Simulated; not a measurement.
Given:

MnGe:
```
CELL_PARAMETERS angstrom
      0.00000     2.55115     2.55115
      2.55115     0.00000     2.55115
      2.55115     2.55115     0.00000
ATOMIC_POSITIONS crystal
  Ge 0.00000 0.00000 0.00000
  Mn 0.50000 0.50000 0.50000
```
The run is spin-polarised.

This is the r²SCAN-relaxed structure.

Task: All from plane-wave PAW r²SCAN, unless another level is named. Predict the Bader charges.

Result: Ge -0.64, Mn +0.64 e.

Space group Fm-3m (rock salt). The cell is a constructed one: a structure type filled with these elements; neither database checked (COD, Materials Project) lists it. Whether it is the stable phase at ambient conditions was not checked. The cell was relaxed with r²SCAN under the symmetry of its start; its stability against distortions is not shown here. Spin order of the final state: ferromagnetic, chosen from 5 collinear starts compared on coarse meshes (ties went to the first, and starts can fall back to one state), not a proven ground state. Other orbital occupations within this spin state were not tried. For itinerant 3d metals, meta-GGAs of the SCAN family and hybrids are commonly reported to give too large moments.

Potentials: the later of the program's two PAW sets.
